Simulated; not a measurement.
# Cs6AlSb3: Quadrupolar parameters

The cell is an entry of the Crystallography Open Database (COD), its atoms then relaxed with PBE in this cell.

```cif
data_Cs6AlSb3
_symmetry_space_group_name_H-M 'P2_1/m'
_symmetry_Int_Tables_number 11
_cell_length_a 10.8446
_cell_length_b 6.5069
_cell_length_c 12.7074
_cell_angle_alpha 90.000
_cell_angle_beta 100.950
_cell_angle_gamma 90.000
loop_
_atom_site_label
_atom_site_type_symbol
_atom_site_symmetry_multiplicity
_atom_site_Wyckoff_symbol
_atom_site_fract_x
_atom_site_fract_y
_atom_site_fract_z
Cs1 Cs 2 e 0.6195 0.2500 0.1748
Cs3 Cs 2 e 0.2549 0.2500 0.2831
Cs5 Cs 2 e 0.9575 0.2500 0.4223
Cs7 Cs 2 e 0.5978 0.2500 0.8653
Cs9 Cs 2 e 0.6311 0.2500 0.5186
Cs11 Cs 2 e 0.9470 0.2500 0.0521
Al Al 2 e 0.8248 0.7500 0.2209
Sb15 Sb 2 e 0.6885 0.7500 0.3764
Sb17 Sb 2 e 0.0720 0.7500 0.2683
Sb19 Sb 2 e 0.7124 0.7500 0.0173
```

One atom of each set is listed.

Level of theory: DFT, r2SCAN, plane waves and PAW, scalar-relativistic, 500 eV cutoff, Γ-centred 3×5×3 k-points, Fermi–Dirac smearing 0.02 eV.

C_Q = eQV_zz/h, which is 24.18 MHz for Q = 1 b and V_zz = 10²¹ V/m²; η = (V_xx − V_yy)/V_zz.

133Cs: I = 7/2, Q = -3.430 mb; Al-27: I = 5/2, Q = 146.6 mb; Sb-123: I = 7/2, Q = -692.0 mb. Nuclear quadrupole moments: year-2017 set (Pyykkö).

Question: Give the quadrupolar parameters of the distinct sites.

Answer: 

```json
{"site": "Cs1", "atoms": "2", "first shell": "7 Cs at 3.90–4.43 Å, 2 Al at 3.92 Å, 5 Sb at 3.95–4.12 Å", "V_zz (10²¹ V/m²)": "10.71", "η": "0.79", "C_Q (MHz)": "-0.889"}
{"site": "Cs3", "atoms": "2", "first shell": "4 Sb at 3.80–4.25 Å, 8 Cs at 3.96–4.58 Å", "V_zz (10²¹ V/m²)": "10.04", "η": "0.36", "C_Q (MHz)": "-0.833"}
{"site": "Cs5", "atoms": "2", "first shell": "6 Cs at 3.83–4.68 Å, 6 Sb at 4.00–4.33 Å, 3 Al at 4.22–4.70 Å", "V_zz (10²¹ V/m²)": "3.25", "η": "0.45", "C_Q (MHz)": "-0.270"}
{"site": "Cs7", "atoms": "2", "first shell": "5 Sb at 3.87–4.24 Å, 7 Cs at 3.90–4.49 Å, 1 Al at 4.51 Å", "V_zz (10²¹ V/m²)": "-6.40", "η": "0.17", "C_Q (MHz)": "0.531"}
{"site": "Cs9", "atoms": "2", "first shell": "4 Sb at 3.79–3.94 Å, 8 Cs at 3.96–4.58 Å", "V_zz (10²¹ V/m²)": "3.72", "η": "0.33", "C_Q (MHz)": "-0.309"}
{"site": "Cs11", "atoms": "2", "first shell": "6 Cs at 3.77–4.68 Å, 6 Sb at 3.96–4.31 Å, 3 Al at 4.25–4.63 Å", "V_zz (10²¹ V/m²)": "-1.83", "η": "0.44", "C_Q (MHz)": "0.152"}
{"site": "Al", "atoms": "2", "first shell": "3 Sb at 2.63–2.68 Å", "V_zz (10²¹ V/m²)": "4.36", "η": "0.12", "C_Q (MHz)": "15.4"}
{"site": "Sb15", "atoms": "2", "first shell": "1 Al at 2.68 Å", "V_zz (10²¹ V/m²)": "11.98", "η": "0.83", "C_Q (MHz)": "-200"}
{"site": "Sb17", "atoms": "2", "first shell": "1 Al at 2.63 Å", "V_zz (10²¹ V/m²)": "-14.30", "η": "0.64", "C_Q (MHz)": "239"}
{"site": "Sb19", "atoms": "2", "first shell": "1 Al at 2.64 Å", "V_zz (10²¹ V/m²)": "-15.03", "η": "0.91", "C_Q (MHz)": "252"}
```

At Al V_zz stands upright on the plane through its three neighbours (within 1°).

Without spin–orbit coupling (the program notes it for Cs and Sb) the gradients can shift by some per cent, and by up to a factor of two, as the program warns. With these PAW files V_zz is typically within 2 to 3 % of all-electron values, but misses above 10 % occur on Al, Sb.

Time and hardware: the run behind this (20 atoms in its input) needed 3.1 min of wall time on one thread of Intel Xeon 6975P-C (Granite Rapids). Command: `dft run input.yaml --threads 1 --pin off --max-ram 3072MiB --backend cpu --events-out ev --progress --plain --runs-dir out`. The host was shared, so the time is rough. The program was a development build.
